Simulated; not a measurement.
Rb2CdI4:
Space group P2₁/m (No. 11); a = 7.872 Å, b = 7.970 Å, c = 9.605 Å, α = 90.00°, β = 108.01°, γ = 90.00°

| atom | site | symmetry | x | y | z |
|---|---|---|---|---|---|
| Rb | 2e | m | 0.2301 | 0.2500 | 0.5567 |
| Rb | 2e | m | 0.2514 | 0.2500 | 0.0649 |
| Cd | 2e | m | 0.2175 | 0.7500 | 0.3009 |
| I | 2e | m | 0.5929 | 0.2500 | 0.4071 |
| I | 4f | 1 | 0.9806 | 0.0141 | 0.2393 |
| I | 2e | m | 0.4120 | 0.7500 | 0.1093 |

Relaxed at zero pressure with the unnamed program at the LDA level (PAW).

Q: The volume is raised by 3 % and shape and atoms relax at that volume. What pressure results, and how do the axes share the change?

A: -0.3 GPa; a 1.0 %, b 1.0 %, c 1.0 %; the energy rises by 1 meV/atom.

Q: The gap sampled on the k-mesh is 2.57 eV before. And after?

A: 2.61 eV.

Q: Give the new structure.

A: 
Space group P2₁/m (No. 11); a = 7.9550 Å, b = 8.0490 Å, c = 9.6978 Å, α = 90.00°, β = 108.07°, γ = 90.00°

```tsv
atom	site	symmetry	x	y	z
Rb	2e	m	0.2284	0.2500	0.5571
Rb	2e	m	0.2519	0.2500	0.0643
Cd	2e	m	0.2191	0.7500	0.3010
I	2e	m	0.5910	0.2500	0.4097
I	4f	1	0.9849	0.0128	0.2399
I	2e	m	0.4128	0.7500	0.1117
```

The phase is kept; no other phase was compared at this pressure.

Space group P2_1/m. The first step of the workflow began from a Materials Project structure, measured or hypothetical; the Crystallography Open Database copy checked does not list it. Its standing as an ambient phase is unchecked. The cell was relaxed with LDA under the symmetry of its start; whether a distortion lowers the energy is not shown. Spin–orbit coupling is left out wherever it is not named.

Potentials: the later of the program's two PAW sets.
